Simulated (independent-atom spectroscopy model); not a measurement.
Calculated for a thin film: kinematic factor at the mean atomic weight, Rutherford cross section in the laboratory frame with L'Ecuyer screening, area = atoms × cross section. Energy loss, isotope splitting and nuclear resonances are left out, resolution is ideal, and atoms about as light as the ion give no peak. Conditions: 2 MeV ⁴He ions, scattering angle 165°.

Problem. Every element of the compound shows at least one peak. Which elements are present, and in what ratio?

| energy (keV) | relative intensity |
| --- | --- |
| 1438 | 5.2 |
| 1477 | 18.6 |
| 1561 | 18.2 |
| 1638 | 100.0 |

In this model the signal per atom, relative to the largest, is 0.416 for the peak at 1438, 0.496 for the peak at 1477, 0.726 for the peak at 1561, 1.00 for the peak at 1638.

Solution. TiCr₃Cu₂Se₈. Assignments: 1438 Ti, 1477 Cr, 1561 Cu, 1638 Se. Intensity over signal per atom gives Ti 5.2/0.416 ≈ 12, Cr 18.6/0.496 ≈ 37, Cu 18.2/0.726 ≈ 25, Se 100.0/1.00 ≈ 100, in the ratio 1 : 3 : 2 : 8.
